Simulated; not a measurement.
## Two runs on YRh

The cell comes from COD entry 2310893, which wasn't checked; take it as a given geometry. The listed cell was then made from it by scaling, straining or moving an atom.

First run: DFT, PBE, PAW with the program's default frozen-core files, scalar-relativistic.

Command: `dft run input.yaml --threads 1 --pin off --max-ram 2048MiB --backend cpu --events-out ev --progress --plain --runs-dir out` The run took 41 s on 1 thread of AMD EPYC 7R43 64-Core Processor (Zen 3), on a shared host.

```yaml
crystal:
  lattice:
    - [3.407, 0.0, 0.0]
    - [0.0, 3.407, 0.0]
    - [0.0, 0.0, 3.407]
  atoms:
    - { symbol: "Y", position: [0.50720009, 0.49327674, 0.50837413] }
    - { symbol: Rh, position: [-0.01139521, -0.01700996, -0.00127887] }
kpoints:
  mp_grid: { grid: [7, 7, 7] }
scf:
  occupations: { method: fermi_dirac, width: 0.05 }
hamiltonian:
  xc: pbe
  pseudopotentials: { kind: paw }
output:
  forces: true
  stress: true
  efg: { contact_densities: true }
relax:
  f_tol: 0.01
  max_steps: 80
  cell: {}
```

Result: converged; relaxed volume 20.242 Å³/atom; 30 SCF iterations in all.

The input is then changed:

```diff
@@ -12,5 +12,5 @@
   occupations: { method: fermi_dirac, width: 0.05 }
 hamiltonian:
-  xc: pbe
+  xc: revpbe
   pseudopotentials: { kind: paw }
 output:
@@ -19,6 +19,7 @@
   efg: { contact_densities: true }
 relax:
-  f_tol: 0.01
+  f_tol: 0.1
   max_steps: 80
   cell: {}
+  max_displacement: 0.5
```

Question: What does the second run give?

Answer: It converged; relaxed volume 20.630 Å³/atom; 39 SCF iterations in all.
